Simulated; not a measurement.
Polymorphs of TiPbO$_{3}$, each relaxed with plane-wave PAW LDA:

A: P4mm
a = b = 3.855 Å, c = 4.054 Å, α = β = γ = 90.00°

| atom | site | symmetry | x | y | z |
|---|---|---|---|---|---|
| Ti | 1b | 4mm | 0.5000 | 0.5000 | 0.5724 |
| Pb | 1a | 4mm | 0.0000 | 0.0000 | 0.1063 |
| O | 2c | 2mm. | 0.0000 | 0.5000 | 0.5001 |
| O | 1b | 4mm | 0.5000 | 0.5000 | 0.0112 |

B: cubic perovskite (Pm-3m)
a = b = c = 3.8846 Å, α = β = γ = 90.00°

```json
[
 {"atom": "Ti", "site": "1b", "symmetry": "m-3m", "x": "0.5000", "y": "0.5000", "z": "0.5000"},
 {"atom": "Pb", "site": "1a", "symmetry": "m-3m", "x": "0.0000", "y": "0.0000", "z": "0.0000"},
 {"atom": "O", "site": "3c", "symmetry": "4/mm.m", "x": "0.0000", "y": "0.5000", "z": "0.5000"}
]
```

**Question.** Order them by energy per atom at 0 K (lowest first) at the level LDA.

**Answer.** A (+0 meV/atom), B (+12 meV/atom)

**Question.** Give each one's gap.

**Answer.** A 1.57 eV; B 1.52 eV.

Not the usual ambient phase: B. Unstable at this level: B. All cells were relaxed under the symmetry of their starts (and spin orders); stability against distortions was not tested throughout. Named crystals with no word on spin ran without spin polarisation. Spin–orbit coupling is left out wherever it is not named.

Energies hold the estimated change up to a 700 eV cutoff; steps of a few meV lie near the error of the meshes.

Potentials: the earlier of the program's two PAW sets. The files were generated under PBE; for other functionals the program regenerates the frozen cores, and for LDA and PBEsol the local potential too.
